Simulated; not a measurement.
LiCoO₂ in space group R-3m (No. 166; Li on 3a, Co on 3b, O on 6c), DFT-PBE with PAW potentials, all energies at zero smearing, with the estimated change up to a 700 eV cutoff added, with one set of potentials and settings (totals compare only within such a set). Cell of 4 atoms (1 Li, 1 Co, 2 O): -6466.733 eV.

```tsv
element	reference phase	E (eV/atom)
Li	Fm-3m, 1 atoms in the cell	-204.6902
Co	P6_3/mmc, 2 atoms in the cell, spin-polarised	-5126.1559
O	C2/m, 4 atoms in the cell, spin-polarised	-565.0000
```

Formation energy per atom, worked out: (-6466.733 − 1×(-204.6902) − 1×(-5126.1559) − 2×(-565.0000))/4 = -1.472 eV/atom (-142 kJ per mol of atoms), at 0 K, without zero-point energy or fitted corrections.

The first step of the workflow began from a Materials Project structure, measured or hypothetical; the Crystallography Open Database files this formula in space group No. 166, but the cells were not matched. Its standing as an ambient phase is unchecked. Symmetry was held in the PBE relaxation; its stability against distortions is not shown here. No spin polarisation was allowed. No Hubbard U is applied. The references are the lowest solids computed at this level, not always the standard phases (solids in place of the gases).

Potentials: the later of the program's two PAW sets.
